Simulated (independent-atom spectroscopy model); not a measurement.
Calculated for a thin film: kinematic factor at the mean atomic weight, Rutherford cross section in the laboratory frame with L'Ecuyer screening, area = atoms × cross section. Energy loss, isotope splitting and nuclear resonances are left out, resolution is ideal, and atoms about as light as the ion give no peak. Conditions: 1.5 MeV ⁴He ions, scattering angle 150°.

Problem. Which composition gives this spectrum?

```
energy (keV)  relative intensity
        1210                16.0
        1372                76.3
        1389               100.0
```

In this model the signal per atom, relative to the largest, is 0.160 for the peak at 1210, 0.763 for the peak at 1372, 1.00 for the peak at 1389.

A. ErGaPt
B. Er₄Ga₁₂Pt
C. Er₃Ga₉Pt₂
D. Er₆Ga₁₇Pt₅

Solution. A. Assignments: 1210 Ga, 1372 Er, 1389 Pt. Intensity over signal per atom gives Ga 16.0/0.160 ≈ 100, Er 76.3/0.763 ≈ 100, Pt 100.0/1.00 ≈ 100, in the ratio 1 : 1 : 1.
